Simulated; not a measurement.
ZrSiO$_{4}$ (zircon type, space group I4_1/amd)

```xyz
12
Lattice="-3.3388 3.3388 3.0120 3.3388 -3.3388 3.0120 3.3388 3.3388 -3.0120" Properties=species:S:1:pos:R:3 pbc="T T T"
O      3.3388     2.1115    -1.0864
O      3.3388     1.2272     2.5924
O      3.3388    -1.2272     2.5924
O      0.0000     1.2272     1.9256
O      1.2272     0.0000     4.0984
O      4.5660     0.0000     0.4196
O      2.1115     0.0000     0.4196
O      2.1115     3.3388     1.0864
Si     0.0000     0.0000     3.0120
Si     3.3388     0.0000     1.5060
Zr     0.0000     3.3388     1.5060
Zr     0.0000     0.0000     0.0000
```

A phonon eigenvector at Γ is frozen into this cell: atom i moves by Q times the vector below, so Q is the largest atomic displacement, in Å. The cell is held.

| atom | x | y | z |
|---|---|---|---|
| O1 | 1.000 | 0.000 | 0.000 |
| O2 | -1.000 | 0.000 | 0.000 |
| O3 | 1.000 | 0.000 | 0.000 |
| O4 | -1.000 | 0.000 | 0.000 |
| O5 | 0.000 | -1.000 | 0.000 |
| O6 | 0.000 | -1.000 | 0.000 |
| O7 | 0.000 | 1.000 | 0.000 |
| O8 | 0.000 | 1.000 | 0.000 |

Atoms not listed stay in place.

These are PBE (plane waves to 420 eV, PAW, scalar-relativistic) values and carry that method's errors. k mesh 6×6×6 (Γ-centred), Fermi-Dirac smearing 0.05 eV. The PAW data are the program's earlier set. ZrSiO4 is run without spin polarisation. ZrSiO4 was relaxed with its symmetry unable to fall.

At one point of the scan the forces (eV/Å) are:

| atom | Fx | Fy | Fz |
|---|---|---|---|
| O1 | 0.255 | 0.038 | -0.006 |
| O2 | -0.255 | -0.038 | 0.006 |
| O3 | 0.255 | 0.038 | 0.006 |
| O4 | -0.255 | -0.038 | -0.006 |
| O5 | -0.038 | -0.255 | 0.006 |
| O6 | -0.038 | -0.255 | -0.006 |
| O7 | 0.038 | 0.255 | -0.006 |
| O8 | 0.038 | 0.255 | 0.006 |
| Si9 | 0.000 | 0.000 | 0.000 |
| Si10 | 0.000 | 0.000 | 0.000 |
| Zr11 | 0.000 | 0.000 | 0.000 |
| Zr12 | 0.000 | 0.000 | 0.000 |

Task: Which point is it?
A) Q = -0.033 Å
B) Q = -0.017 Å
C) Q = -0.067 Å
D) Q = -0.100 Å

Result: C, Q = -0.067 Å

(For displaced atoms, the force is minus the slope of the energy, and its curvature is a force constant, which sets phonon frequencies.)
